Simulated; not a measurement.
MgCdS₂ in space group P3m1 (No. 156; Cd on 1b, S on 1b, Mg on 1c, S on 1c), r²SCAN (plane waves, PAW). The conduction-band minimum lies at Γ, with 1 equivalent valley. Second derivatives d²E/dk² of the lowest band at one valley (eV·Å²), along Cartesian directions:

```tsv
direction	d²E/dk²
[100]	35.25
[010]	35.25
[001]	33.46
[110]	35.25
[101]	34.36
[011]	34.36
```

Q: Find the principal effective masses, the density-of-states mass and the conductivity mass.

A: Off-diagonal terms follow from H_xy = H[110] − (H_xx + H_yy)/2, and m*/mₑ = 7.620 eV·Å² over each eigenvalue: 0.22, 0.22, 0.23. One valley's DOS mass (m₁m₂m₃)^(1/3) = 0.22, conductivity mass 3/(Σ 1/mᵢ) = 0.22 mₑ.

Q: What effective density of states Nc follows at 300 K for parabolic valleys?

A: Nc = 2.509e19 × 1 × (0.22)^(3/2) ≈ 2.6e18 cm⁻³.

The start of the workflow was typed in or built on a structure type; neither database checked (COD, Materials Project) lists it. Whether it is the stable phase at ambient conditions was not checked. The r²SCAN relaxation kept the symmetry of its start; whether a distortion lowers the energy is not shown. The volume moved by 24 % from the start of the relaxation. Scalar-relativistic: spin–orbit coupling is off unless named, which matters more the heavier the elements.

Potentials: the earlier of the program's two PAW sets. The files were generated under PBE; for other functionals the program regenerates the frozen cores, and for LDA and PBEsol the local potential too.

Edges and masses are those of Kohn–Sham bands, whose gap is no quasiparticle gap.
